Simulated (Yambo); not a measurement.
AlAs (wurtzite, space group P6_3mc, No. 186); a = 4.0044 Å, b = 4.0044 Å, c = 6.5766 Å, α = 90.00°, β = 90.00°, γ = 120.00°. With the G0W0 scissor the direct gap on the mesh is 2.52 eV. Axes are Cartesian, with cell vectors (Å) (4.00, 0.00, 0.00), (-2.00, 3.47, 0.00), (0.00, 0.00, 6.58).

Question: Can the lowest exciton of this BSE run be trusted, and with what binding energy? (Yambo, PBE bands; 9×9×6 mesh, 5 valence and 5 conduction bands, static screening with 50 bands and a 4 Ry block, scissor 0.74 eV, Tamm-Dancoff.)

Answer: No. The lowest state covers only about 1 of the 486 k points, so the mesh doesn't resolve it: its energy and its distance from the direct gap are mesh artefacts. An extended exciton needs a far denser mesh. The scissor comes from a G0W0 run whose convergence isn't established. Spin-orbit splittings are left out.

Bands and orbitals come from the standard potentials; the scissor and the G0W0 gaps come from a run at the same geometry on the stringent ones, which hold whole semicore shells in the valence.

Geometry relaxed with PBEsol.

This is not the ordinary phase of the substance; no match was found in the copy of COD used, and its stability was not checked.
